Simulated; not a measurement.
# Is this Y₂Lu₃F stable against decomposition?

Theory: DFT PBE, scalar-relativistic, plane waves, PAW. All cells share a 420 eV cutoff and Γ-centred k meshes spaced at most about 0.3 Å⁻¹ (about 0.25 or finer for metals, 2π included). No spin polarisation.

Energies over the elements count from the elements' standard structures at the same level (F₂ as a molecule), with no fitted energy shifts.

These are static total energies at zero pressure.

The competitors are the elements and 4 reference phases of this chemical system (from databases or known types: LuF3, YF, YF3, YLu3), relaxed at the same level; other known phases may be missing.

The candidate was reached from: random cell.

```xyz
6
Lattice="4.5051 0.0000 0.0000 0.0000 4.5051 0.0000 0.0000 0.0000 8.3885" Properties=species:S:1:pos:R:3 pbc="T T T"
Y     0.0000    0.0000    7.7151
Y     2.2526    2.2526    5.4554
Lu    0.0000    0.0000    4.5514
Lu    2.2526    0.0000    2.2725
Lu    0.0000    2.2526    2.2725
F     2.2526    2.2526    7.6255
```

Q: Where does it stand against these competitors?

A: Not stable. Its formation energy is -0.340 eV/atom. The lowest competing mixture at this composition is this:

```
phase    space group   source  share of atoms  ΔE_f (eV/atom)
    Y              -  element          0.2778           0.000
   Lu              -  element          0.5000           0.000
  YF3  Pnma (No. 62)      COD          0.2222          -4.114
```

The mixture lies at -0.914 eV/atom, and the candidate lies 0.57 eV/atom above it. The candidate matches no cell in the subsets of the Crystallography Open Database and the Materials Project at hand. A phase this far over the hull is unlikely to be made.
